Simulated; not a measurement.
Mg2Si (antifluorite type, space group Fm-3m)

```
Mg2Si
1.0
    0.00000     6.36442     6.36442
    3.18221     0.00000     3.18221
    3.18221     3.18221     0.00000
Si Mg
2 4
Direct
  0.00000   0.00000   0.00000
  0.50000   0.00000   0.00000
  0.12500   0.25000   0.25000
  0.62500   0.25000   0.25000
  0.37500   0.75000   0.75000
  0.87500   0.75000   0.75000
```

Scan: atom 5 (Mg, nearest neighbour Si at 2.756 Å; its periodic images, 4.5 Å or more away, move with it) is displaced along Cartesian x, direction (1.000, 0.000, 0.000) in Cartesian axes, by s. The other atoms stay.

Calculation: PBE (plane waves to 420 eV, PAW, scalar-relativistic). k mesh 7×7×7 (Γ-centred), Fermi-Dirac smearing 0.05 eV. The energy includes the smearing's −TS. As the smearing reaches across the gap at some points, energies and forces of such displacements shift with the k mesh and the smearing. Mg2Si was relaxed with its symmetry unable to fall. The PAW data are the program's earlier set. ΔE is measured from the undisplaced structure. The last digit holds for this mesh only.

```csv
s (Å),ΔE (meV/cell)
-0.550,684.7
-0.440,withheld
-0.330,239.0
-0.220,105.2
-0.110,26.1
0.000,0.0
0.110,26.0
0.220,104.7
0.330,237.8
0.440,428.7
0.550,682.6
```

Fit a polynomial form (powers 2, 3, 4) to the given rows and predict ΔE at s = -0.440.

Least squares on the 10 given rows: ΔE = (2148)·s² + (-7.380)·s³ + (370.1)·s⁴, in meV/cell with s in Å; root-mean-square residual 0.24 meV/cell. At -0.440 the fit gives 430.4 meV/cell; the calculation gives 430.8 meV/cell, so the interpolation is off by -0.4 (-0.1 %). The quadratic term alone would give 415.9 meV/cell.

(For displaced atoms, the force is minus the slope of the energy, and its curvature is a force constant, which sets phonon frequencies.)
